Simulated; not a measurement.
SnS₂ in space group Pnnm (No. 58; Sn on 2a, S on 4g) at seven volumes, PBE in a plane-wave PAW code, shape and atoms relaxed at each. One pressure is withheld. The gaps are read on a 5×5×7 k-mesh, which can miss the band edges, so changes of a few hundredths of an eV are not a trend.

```
V (Å³/atom)  P (GPa)  gap on the k-mesh (eV)
-----------  -------  ----------------------
21.405          6.38                    0.41
22.111          3.81                    0.36
22.816          1.70                    0.34
23.522          0.00                    0.34
24.228         -1.33                    0.36
24.933         -2.26                    0.35
25.639             ?                    0.35
```

Q: Fit the shown pressures and predict the withheld one.

A: P = (3/2)B₀(x^(7/2) − x^(5/2))[1 + (3/4)(B′ − 4)(x − 1)] with x = (V₀/V)^(2/3). Least squares on the six rows gives V₀ = 23.533 Å³/atom, B₀ = 48.8 GPa, B′ = 6.98. At V = 25.639, x = 0.9445 and P = -3.09 GPa. The run itself gave -2.80 GPa.

The cell is a constructed one: a structure type filled with these elements; neither database checked (COD, Materials Project) lists it. It is not the phase usual at ambient conditions (space group No. 164). The cell was relaxed with PBE under the symmetry of its start; whether a distortion lowers the energy is not shown. Scalar-relativistic: spin–orbit coupling is off unless named, which matters more the heavier the elements.

Potentials: the later of the program's two PAW sets.
